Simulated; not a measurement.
Here is the system:

Li:
```cif
data_Li9
_chemical_formula_sum 'Li9'
_space_group_name_H-M_alt 'R-3m :H'
_space_group_IT_number 166
_space_group_name_Hall '-R 3 2"'
_cell_length_a 2.99374
_cell_length_b 2.99374
_cell_length_c 21.97313
_cell_angle_alpha 90.000
_cell_angle_beta 90.000
_cell_angle_gamma 120.000
loop_
_atom_site_label
_atom_site_type_symbol
_atom_site_symmetry_multiplicity
_atom_site_Wyckoff_symbol
_atom_site_fract_x
_atom_site_fract_y
_atom_site_fract_z
_atom_site_occupancy
Li1 Li 6 c 0.00000 0.00000 0.22223 1
Li2 Li 3 a 0.00000 0.00000 0.00000 1
```
(The calculation used a cell of 3 atoms; values per cell refer to that cell.)

This is the LDA-relaxed structure.

### Question
All from LDA in a plane-wave PAW code, unless another level is named. Predict the highest zone-centre frequency.

### Answer
290 cm⁻¹.

### Question
Give the bulk modulus (Birch–Murnaghan fit).

### Answer
15.0 GPa.

The workflow started from a Materials Project entry (that database holds measured and hypothetical structures alike); the Crystallography Open Database files this formula in space group No. 166, but the cells were not matched. It is not the phase usual at ambient conditions (space group No. 229). Symmetry was held in the LDA relaxation; whether a distortion lowers the energy is not shown. As this level gives no gap, phonon frequencies hold no LO–TO term and depend on the k-mesh and smearing (Fermi–Dirac, 0.1 eV here).

Potentials: the earlier of the program's two PAW sets. The files were generated under PBE; for other functionals the program regenerates the frozen cores, and for LDA and PBEsol the local potential too.
